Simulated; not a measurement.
W2CS2:
```yaml
crystal:
  lattice:
    - [3.06634, 0.00000, 0.00000]
    - [-1.53317, 2.65553, 0.00000]
    - [0.00000, 0.00000, 38.00000]
  atoms:
    - { symbol: S, position: [0.00000, 0.00000, 0.42203] }
    - { symbol: W, position: [0.66667, 0.33333, 0.46483] }
    - { symbol: C, position: [0.00000, 0.00000, 0.50000] }
    - { symbol: W, position: [0.33333, 0.66667, 0.53517] }
    - { symbol: S, position: [0.00000, 0.00000, 0.57797] }
```
Free-standing layer in the xy plane with vacuum along z and no interaction between images.

Relaxed with PBE.

### Question
Tabulate the total density of states from PBE (plane waves, PAW).

### Answer
States/eV per cell of 5 atoms, means over 0.25 eV bins, energy of the bin centre from the Fermi level.

```tsv
E (eV)	total
-7.85	0.30
-7.60	1.02
-7.35	1.23
-7.10	1.51
-6.85	3.02
-6.60	2.09
-6.35	1.75
-6.10	3.59
-5.85	3.41
-5.60	2.02
-5.35	5.41
-5.10	3.66
-4.85	3.11
-4.60	5.78
-4.35	3.75
-4.10	2.81
-3.85	3.05
-3.60	1.85
-3.35	1.88
-3.10	2.32
-2.85	4.62
-2.60	6.10
-2.35	5.21
-2.10	3.36
-1.85	2.43
-1.60	2.26
-1.35	1.80
-1.10	1.67
-0.85	1.67
-0.60	1.39
-0.35	1.65
-0.10	2.58
0.15	0.57
0.40	0.46
0.65	0.41
0.90	0.39
1.15	0.40
1.40	1.16
1.65	2.85
1.90	3.38
2.15	2.02
2.40	5.43
2.65	5.59
2.90	4.52
3.15	7.35
3.40	5.47
3.65	3.10
3.90	1.79
4.15	1.72
4.40	3.82
```

Space group P-3m1 (M2XT2 MXene (hcp sites)-type). The layer was typed in or built on a layer type; whether it exists free-standing was not checked. Symmetry was held in the PBE relaxation; whether a distortion lowers the energy is not shown. The run is not spin-polarised. Scalar-relativistic: spin–orbit coupling is off unless named, which matters more the heavier the elements.

Potentials: the later of the program's two PAW sets.
